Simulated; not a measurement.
A run. Input:

Input:
```yaml
crystal:
  lattice:
    - [0.0, 2.4153880371, 2.4153880371]
    - [2.4153880371, 0.0, 2.4153880371]
    - [2.4153880371, 2.4153880371, 0.0]
  atoms:
    - { symbol: Ca, position: [0.0, 0.0, 0.0] }
    - { symbol: O, position: [0.5, 0.5, 0.5] }
kpoints:
  mp_grid: { grid: [10, 10, 10] }
basis: { xc_grid: 2 }
hamiltonian:
  xc: pbe
  pseudopotentials: { kind: paw }
scf:
  occupations: { method: gaussian, width: 0.01 }
relax:
  f_tol: 0.01
  max_steps: 60
  cell: { stress_tol: 0.015 }
output: { eigenvalues: true }
```

Output (shortened):

```
Pseudopotential: Ca, paw, valence charge 10
Pseudopotential: O, paw, valence charge 6
Functional definition: PBE
Crystal: 2 atoms, lattice volume = 28.183 Å³
Basis set: ecut = 420 eV, 537 PW (Γ), exchange–correlation on 48×48×48 points (8 copies of the dense FFT grid, shifted against one another)
Bands: 12, of which v1, the nominal top of the filled ones, is band 8 counted from 1 (7 counted from 0)
Symmetry: 48 space group operations
Space group: Fm-3m (ITA 225), of the structure as read, at distance tolerance 3.0e-5 Å
k-points: 47 of 1000
SCF iter   1: F=—  HF=-2387.722896 eV  |F-HF|=—  |Δ(HF+E_count)|=         —  Δρ=1.16e-3  dr2=3.12e-4  ethr=1.77e-3  ⟨swp⟩=7.4  Hψ=4018  notcnv=0
preconditioner: auto → none
SCF iter   2: F=—  HF=-2387.723032 eV  |F-HF|=—  |Δ(HF+E_count)|=   1.36e-4  Δρ=2.11e-3  dr2=1.21e-3  ethr=1.95e-6  ⟨swp⟩=2.0  Hψ=1481  notcnv=0
SCF iter   3: F=—  HF=-2387.722808 eV  |F-HF|=—  |Δ(HF+E_count)|=   2.24e-4  Δρ=7.27e-4  dr2=1.52e-4  ethr=1.95e-6  ⟨swp⟩=2.0  Hψ=898  notcnv=0
SCF iter   4: F=—  HF=-2387.722816 eV  |F-HF|=—  |Δ(HF+E_count)|=   7.63e-6  Δρ=1.15e-4  dr2=2.50e-6  ethr=9.49e-7  ⟨swp⟩=2.0  Hψ=787  notcnv=0
SCF iter   5: F=—  HF=-2387.722843 eV  |F-HF|=—  |Δ(HF+E_count)|=   2.69e-5  Δρ=1.15e-4  dr2=3.88e-6  ethr=1.56e-8  ⟨swp⟩=2.2  Hψ=820  notcnv=0
SCF iter   6: F=—  HF=-2387.722842 eV  |F-HF|=—  |Δ(HF+E_count)|=   7.31e-7  Δρ=5.12e-5  dr2=7.62e-7  ethr=1.56e-8  ⟨swp⟩=2.0  Hψ=640  notcnv=0
SCF iter   7: F=-2387.722842 eV  HF=-2387.722842 eV  |F-HF|=6.18e-8  |Δ(HF+E_count)|=   1.50e-7  Δρ=1.57e-5  dr2=7.24e-8  ethr=6.25e-10  ⟨swp⟩=2.9  Hψ=1890  notcnv=0
SCF 1 converged in 7 iterations: F = -2387.722842 eV  dr2 = 7.24e-8
relax step   1: F+E_penalty+E_count = -2387.72284175 eV  Δ(F+E_penalty+E_count) = +0.000e0 eV  max|allowed force component| = 0.0 eV/Å  Δτ_max = 0.0000 Å  P = +0.003 GPa  Ω = 28.183 Å³  (7 SCF iters, dr2 threshold 1.00e-7 eV, accepted)
Crystal: 2 atoms, lattice volume = 28.183 Å³
iter 1 solved again at ethr=4.63e-6 eV; its pass at ethr=3.10e-3 eV (dr2=7.41e-4 eV) is discarded
SCF iter   1: F=—  HF=-2387.722816 eV  |F-HF|=—  |Δ(HF+E_count)|=         —  Δρ=1.48e-5  dr2=6.07e-8  ethr=4.63e-6  ⟨swp⟩=2.5  Hψ=5289  notcnv=0
preconditioner: auto → none
SCF iter   2: F=—  HF=-2387.722842 eV  |F-HF|=—  |Δ(HF+E_count)|=   2.58e-5  Δρ=1.31e-5  dr2=3.73e-8  ethr=3.79e-10  ⟨swp⟩=2.6  Hψ=1024  notcnv=0
SCF iter   3: F=—  HF=-2387.722842 eV  |F-HF|=—  |Δ(HF+E_count)|=   8.62e-9  Δρ=1.45e-6  dr2=5.40e-10  ethr=2.33e-10  ⟨swp⟩=2.0  Hψ=705  notcnv=0
SCF iter   4: F=—  HF=-2387.722842 eV  |F-HF|=—  |Δ(HF+E_count)|=  1.96e-11  Δρ=7.00e-7  dr2=9.54e-11  ethr=3.38e-12  ⟨swp⟩=2.0  Hψ=732  notcnv=0
SCF iter   5: F=—  HF=-2387.722842 eV  |F-HF|=—  |Δ(HF+E_count)|=  2.27e-11  Δρ=1.97e-7  dr2=9.09e-12  ethr=1.00e-12  ⟨swp⟩=2.0  Hψ=675  notcnv=0
SCF iter   6: F=-2387.722842 eV  HF=-2387.722842 eV  |F-HF|=0.00e0  |Δ(HF+E_count)|=  9.09e-13  Δρ=6.99e-8  dr2=7.04e-13  ethr=1.00e-12  ⟨swp⟩=4.9  Hψ=1925  notcnv=0
SCF 2 converged in 6 iterations: F = -2387.722842 eV  dr2 = 7.04e-13
relax step   2: F+E_penalty+E_count = -2387.72284180 eV  Δ(F+E_penalty+E_count) = -4.537e-8 eV  max|allowed force component| = 0.0 eV/Å  Δτ_max = 0.0000 Å  P = +0.004 GPa  Ω = 28.183 Å³  stress off target by 3.61e-3 GPa  SCF on the basis re-selected at this …
basis re-selected at this cell: Δ(F+E_penalty+E_count) = -4.537e-8 eV, ΔP = +0.001 GPa vs the last step
the relaxation is at rest under the 48 symmetry operations that the run kept from its start: a minimum is not shown …
SCF converged after 6 iterations
Free energy (F): -2387.722842 eV
Harris-Foulkes:  -2387.722842 eV  (|F-HF|=0.00e0)
Internal energy: -2387.722842 eV  (E = F + TS)
E sigma→0 (E₀):  -2387.722842 eV
Fermi energy:    9.357153 eV
--- Per-component energies (eV) ---
  E_band       = -103.955851
  E_kinetic    = 455.687704
  E_local      = -899.504875  (includes V_loc(G=0)·N_el)
  E_nonlocal   = 111.440654
  E_hartree    = 298.298331
  E_xc         = -213.170371
  E_vxc        = -268.184407  (∫ρ·V_xc dr)
  E_paw        = -1016.248937  (= ΣΔE_a)
  E_vpaw       = -99.993974  (= ΣTr[D̂ρ^β])
  E_aug_tail   = 0.002388  (compensation charges beyond the density's cutoff)
  E_ewald      = -1124.227735
  E_smearing   =  0.000000  (= −TS)
  E_closure    = 0.000000  (closes the sum)
  Σ components = -2387.722842   (vs F -2387.722842, Δ=0.00e0)
  [band-id]    e_kinetic+e_local+e_nonlocal+2·e_hartree+e_vxc+e_vpaw+e_augmentation_tail = -103.955848   (vs E_band -103.955851, Δ=2.60e-6)
--- Forces (eV/Å), atoms counted from 1 ---
  atom   1  Ca     0.00000000     0.00000000     0.00000000
  atom   2  O      0.00000000     0.00000000     0.00000000
  max |Σ_I F_I| component: 0.0 eV/Å
--- Stress (GPa, compression-positive) ---
        0.003609       0.000000       0.000000
        0.000000       0.003609       0.000000
        0.000000       0.000000       0.003609
  P = ⅓ Tr σ = 0.0036 GPa (0.036 kbar)
--- Band table (eV; the first three rows and the last of 47) ---
  k-point 0: bands = ["-30.1739", "-10.9496", "-10.9496", "-10.9496", "-7.9594", "7.5283", "7.5283", "7.5283", "12.1360", "13.7276", "13.7276", "13.7276"]
  k-point 1: bands = ["-30.1649", "-11.0786", "-10.9545", "-10.9545", "-7.8237", "7.1725", "7.3944", "7.3944", "12.5912", "13.6929", "13.8944", "13.8944"]
  k-point 2: bands = ["-30.1411", "-11.3753", "-10.9674", "-10.9674", "-7.5085", "6.4146", "7.0721", "7.0721", "13.5558", "13.7854", "14.3550", "14.3550"]
  k-point 46: bands = ["-30.0490", "-11.3977", "-11.3296", "-11.2886", "-7.4003", "6.3515", "6.3690", "6.6140", "13.0236", "14.6037", "15.7956", "16.9661"]
--- Relaxed structure (1 steps of the walk, 1 accepted, 1 SCFs on fresh bases) ---
  F+E_penalty+E_count = -2387.72284180 eV   max|allowed force component| = 0.0 eV/Å   (the final SCF, on the basis selected at the relaxed cell)
  cell:  # Å, volume = 28.1832 Å³
    - [0.0, 2.4153880371, 2.4153880371]
    - [2.4153880371, 0.0, 2.4153880371]
    - [2.4153880371, 2.4153880371, 0.0]
  atoms:
    - { symbol: Ca, position: [0.0, 0.0, 0.0] }
    - { symbol: O, position: [0.5, 0.5, 0.5] }
```

Cost: around 1.9 core-seconds (rough) on shared cores.

The cell was relaxed with PBE under the symmetry of its start.

Potentials: the later of the program's two PAW sets.

The program is a plane-wave DFT code.
